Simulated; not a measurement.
## Stress against strain in Hf

```xyz
1
Lattice="-1.8050 1.8050 1.8050 1.8050 -1.8050 1.8050 1.8050 1.8050 -1.8050" Properties=species:S:1:pos:R:3 pbc="T T T"
Hf    0.0000    0.0000    0.0000
```

The geometry is COD entry 1522789, unchecked; take it as a test cell.

Spin–orbit coupling is left out, though it moves levels of the heavy atoms by tenths of an eV or more.

Computed with an electronic-structure code, DFT, PBEsol, all-electron LAPW, scalar-relativistic.

The runs use a Γ-centred 16×16×16 k mesh, Fermi–Dirac smearing of 0.08 eV, basis error target 1 meV/atom, no spin polarisation.

The strain is applied along the Cartesian axes of the cell as listed (γ is the engineering shear, twice εxy = εyz = εzx). Fractional coordinates are held (clamped ions).

σ is the change of stress from the unstrained cell, whose pressure is -8.89 GPa (positive in compression); in σ tension is positive, so slopes are stress–strain coefficients at that pressure. In a metal the k mesh adds noise.

Only quantities that a quadratic follows smoothly over the whole series are listed; rougher ones are left out.

```
      γ  σxy (GPa)
-0.0200      -0.85
 0.0000       0.00
 0.0100       0.45
 0.0200       0.91
```

(1) Fit the series and read off the stiffness at zero strain.

(2) One run, at γ = -0.0100, is withheld. Predict its row.

## Answers

(1) Least-squares fits y = p0 + p1 x + p2 x² to the rows give σxy (GPa): p1 = 44, p2 = 73. So C44 (clamped ions) = 44 GPa.

(2) The fits give -0.43; the run gave -0.44.

Timing: 5 timed runs behind this needed 22 to 38 s of wall time each (median 36 s), on one thread of Arm Neoverse V2. Launch command: `dft run input.yaml --threads 1 --pin off --max-ram 3072MiB --backend cpu --events-out ev --progress --plain --runs-dir out`. The hosts were shared, so the times are rough. The program was a development build.
